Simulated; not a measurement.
# AcAs in the rocksalt structure

The computed numbers are results of r²SCAN, scalar-relativistic (no spin polarisation) in a plane-wave PAW code at 600 eV, Γ-centred 10×10×10 mesh, 0.05 eV Gaussian smearing; PAW files: the program's generated set soft_2.

```
CELL_PARAMETERS angstrom
0.00000 3.22124 3.22124
3.22124 0.00000 3.22124
3.22124 3.22124 0.00000
ATOMIC_POSITIONS crystal
Ac 0.50000 0.50000 0.50000
As 0.00000 0.00000 0.00000
```

The structure was built from a prototype; whether the compound forms in it isn't claimed.

Cell and atoms are those of this level's equilibrium.

The cell has space group Fm-3m (read at 0.01 Å). In it the stress is 0.00, 0.00, 0.00, 0.00, 0.00, 0.00 GPa and the largest force component 0.000 eV/Å. Each change below starts from this cell, without further relaxation. Stress is in GPa, positive in compression, in the order xx, yy, zz, yz, xz, xy; energies are counted from the cell above.

**Question.** One atom was moved along a Cartesian axis, and these forces appeared. Which atom, and about how far?
```
atom  Fx (eV/Å)     Fy     Fz
 Ac1      0.623  0.000  0.000
 As2     -0.623  0.000  0.000
```

**Answer.** Atom 2 (As) is moved by 0.20 Å along x; the energy changes by 54.7 meV per cell. Moving the other atom the opposite way is the same thing.

**Question.** A single strain component, atoms carried along, gave the stress -0.64, -3.65, -0.64, 0.00, 0.00, 0.00. Which component, and about how large?

**Answer.** An engineering strain of 3 % in yy; the energy changes by 24.3 meV per cell.

**Question.** All atoms and the cell are disturbed at random:
```xyz
2
Lattice="0.0072 3.2185 3.2524 3.2027 0.0633 3.1963 3.2428 3.2026 0.0231" Properties=species:S:1:pos:R:3 pbc="T T T"
Ac    3.2031    3.2401    3.2382
As    0.0232    0.0021   -0.0024
```
Give the energy change, the stress and the forces.

**Answer.** 14.6 meV per cell; stress 0.56, 2.14, 0.68, -0.75, 0.29, -0.44 GPa. The gap on the mesh goes from 0.34 eV to 0.24 eV.
```tsv
atom	Fx (eV/Å)	Fy	Fz
Ac1	0.101	0.014	-0.012
As2	-0.101	-0.014	0.012
```

Scalar-relativistic only: spin–orbit splittings of the heavy atoms' levels are missing.

Timing: 4 timed runs behind this (r2SCAN single point; inputs of 2 atoms) took 19 s to 2.5 min of wall time each, on 2 threads of Arm Neoverse V1. Launch command: `dft run input.yaml --threads 2 --pin off --max-ram 3072MiB --backend cpu --events-out ev --progress --plain --runs-dir out`. The hosts were shared with other jobs. The program was a development build.
